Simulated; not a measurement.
Starting cell, YN (rock salt):

```
CELL_PARAMETERS angstrom
      0.00000     2.42807     2.42807
      2.42807     0.00000     2.42807
      2.42807     2.42807     0.00000
ATOMIC_POSITIONS crystal
  N  0.00000 0.00000 0.00000
  Y  0.50000 0.50000 0.50000
```

Two-dimensional scan of atom 2 (Y, nearest neighbour N at 2.428 Å; its periodic images, 3.4 Å or more away, move with it): u runs along (1.000, 0.000, 0.000), v along (0.000, 0.000, 1.000) (Cartesian). Cell and other atoms are fixed.

These are PBEsol (plane waves to 420 eV, PAW, scalar-relativistic) values and carry that method's errors. k mesh 9×9×9 (Γ-centred), Fermi-Dirac smearing 0.05 eV. E stands for the smeared free energy. Compression counts positive. YN is run without spin polarisation. YN was relaxed with its symmetry unable to fall. ΔE is measured from the undisplaced structure. Axes are in Å.

ΔE (eV/cell), with u across and v down:

```
v \ u   -0.360  -0.240  -0.120  0.000  0.120  0.240  0.360
------  ------  ------  ------  -----  -----  -----  -----
-0.360   0.551   0.383   0.321  0.311  0.321  0.383  0.551
-0.240   0.383   0.188   0.112  0.098  0.112  0.188  0.383
-0.120   0.321   0.112   0.031  0.015  0.031  0.112  0.321
0.000    0.311   0.098   0.015  0.000  0.015  0.098  0.311
0.120    0.321   0.112   0.031  0.015  0.031  0.112  0.321
0.240    0.383   0.188   0.112  0.098  0.112  0.188  0.383
0.360    0.551   0.383   0.321  0.311  0.321  0.383  0.551
```

P (GPa), with u across and v down:

```tsv
v \ u	-0.360	-0.240	-0.120	0.000	0.120	0.240	0.360
-0.360	13.4	9.7	7.9	7.5	7.9	9.7	13.4
-0.240	9.7	5.4	3.4	2.9	3.4	5.4	9.7
-0.120	7.9	3.4	1.1	0.6	1.1	3.4	7.9
0.000	7.5	2.9	0.6	0.0	0.6	2.9	7.5
0.120	7.9	3.4	1.1	0.6	1.1	3.4	7.9
0.240	9.7	5.4	3.4	2.9	3.4	5.4	9.7
0.360	13.4	9.7	7.9	7.5	7.9	9.7	13.4
```

Read from the data:

```
Quantity                                                                                                                                                                    Value
------------------------------------------------------  -------------------------------------------------------------------------------------------------------------------------
Lowest place on the grid                                                                                                                    u = 0.000 Å, v = 0.000 Å (0 meV/cell)
Highest place on the grid, met at several equal points  u = -0.360 Å, v = -0.360 Å; u = 0.360 Å, v = -0.360 Å; u = -0.360 Å, v = 0.360 Å; u = 0.360 Å, v = 0.360 Å (551 meV/cell)
```

The 49 points together took very roughly 5 core-minutes.

(A displaced cell: forces are minus the slopes of the energy, force constants its curvatures, and phonons follow from these.)
